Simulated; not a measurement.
## W$_{2}$N: computed property card

W$_{2}$N:
```
W2N
1.0
    2.95760     0.00000     0.00000
    0.00000     2.95760     0.00000
    0.00000     0.00000     4.15058
W N
2 1
Direct
  0.00000   0.00000   0.00000
  0.50000   0.50000   0.50000
  0.50000   0.50000   0.00000
```

Space group P4/mmm (No. 123); conventional cell a = b = 2.958 Å, c = 4.151 Å, α = β = γ = 90.00°.

Method: PBEsol in a plane-wave PAW code. Structure relaxed to zero pressure with the same functional. Other levels are named where they apply.

### Cell and energy

```yaml
volume_per_atom: 12.10 Å³
density: 17.46 g/cm³
Formation energy from the elements (no fitted shifts): -0.14 eV/atom
```

### Electronic structure

```yaml
electronic_character: metallic (no gap)
Density of states at the Fermi level: 0.52 states/eV per atom (mean over ±0.08 eV)
Gap with spin–orbit coupling: none (metallic)
```

### Mechanics

```yaml
Bulk modulus (Birch–Murnaghan fit): 367 GPa
Pressure derivative B′: 4.4
```

### Phonons

```yaml
highest_zone_centre_frequency: 575 cm⁻¹
zone_centre_stability: no imaginary mode at Γ
```

The cell is a constructed one: a structure type filled with these elements; neither database checked (COD, Materials Project) lists it. Whether it is the stable phase at ambient conditions was not checked. Symmetry was held in the PBEsol relaxation. No spin polarisation was allowed. With an odd number of electrons in the cell and no spin polarisation, the count alone makes it a metal. As this level gives no gap, phonon frequencies hold no LO–TO term and depend on the k-mesh and smearing (Fermi–Dirac, 0.1 eV here). The references are the lowest solids computed at this level, not always the standard phases (solids in place of the gases). Scalar-relativistic: spin–orbit coupling is off unless named, which matters more the heavier the elements.

Potentials: the earlier of the program's two PAW sets. The files were generated under PBE; for other functionals the program regenerates the frozen cores, and for LDA and PBEsol the local potential too.
